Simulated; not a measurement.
ZnCd2Te2S and its competing phases

Level of theory: DFT PBE, scalar-relativistic, plane waves, PAW. All cells share a 420 eV cutoff and Γ-centred k meshes spaced at most about 0.3 Å⁻¹ (about 0.25 or finer for metals, 2π included). No spin polarisation.

The zero of energy is the elements' standard structures at the same level; no fitted shifts are applied.

All energies are static (0 K, no zero-point motion). Spin–orbit coupling, which can matter for Te, is left out. The reference forms of S and Te are held partly by dispersion forces, which this level lacks.

The competitors are the elements and 15 reference phases of this chemical system (from databases or known types, among them Cd2S, Cd2TeS, CdS, CdS2, CdTe, CdTe2, Zn3Cd, Zn3CdS4), relaxed at the same level; other known phases may be missing.

The candidate was reached from: Dy2ZnCuSi2 type (Pmm2).

Space group Pmm2 (No. 25). a = 3.819 Å, b = 4.073 Å, c = 10.430 Å, α = 90.00°, β = 90.00°, γ = 90.00°
```tsv
atom	site	symmetry	x	y	z
Zn	1d	mm2	0.5000	0.5000	0.1294
Cd	1d	mm2	0.5000	0.5000	0.8361
Cd	1c	mm2	0.5000	0.0000	0.4639
Te	1a	mm2	0.0000	0.0000	0.0235
Te	1b	mm2	0.0000	0.5000	0.3471
S	1c	mm2	0.5000	0.0000	0.7001
```

**Question.** Where does it stand against these competitors?

**Answer.** Not stable. Its formation energy is -0.109 eV/atom. The lowest competing mixture at this composition is this:

| phase | space group | source | share of atoms | ΔE_f (eV/atom) |
| --- | --- | --- | --- | --- |
| CdTe | F-43m (No. 216) | COD | 0.6667 | -0.464 |
| ZnS | F-43m (No. 216) | COD | 0.3333 | -0.822 |

The mixture lies at -0.583 eV/atom, and the candidate lies 0.47 eV/atom above it. The candidate matches no cell in the subsets of the Crystallography Open Database and the Materials Project at hand. A phase this far over the hull is unlikely to be made.
